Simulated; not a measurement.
Task: Monolayer Mo$_{2}$H$_{2}$NO$_{2}$ (M2XT2 MXene (hcp sites)-type, P-3m1 in the vacuum cell, 7 atoms) is relaxed with plane-wave PAW r²SCAN+D4. What in-plane lattice and thickness result?

Result: a = 2.982 Å; 7.21 Å between the outermost nuclei.

Electronic character: metallic. Work function: 1.91 eV. Gap with spin–orbit coupling: none. Bader charges: H +0.52, O -1.23, Mo +1.46, N -1.49 e.

The layer was typed in or built on a layer type; whether it exists free-standing was not checked. Symmetry was held in the r²SCAN+D4 relaxation; whether a distortion lowers the energy is not shown. The workflow began spin-polarised and lost its moments. No Hubbard U is applied. Spin–orbit coupling is left out wherever it is not named.

Potentials: the later of the program's two PAW sets.
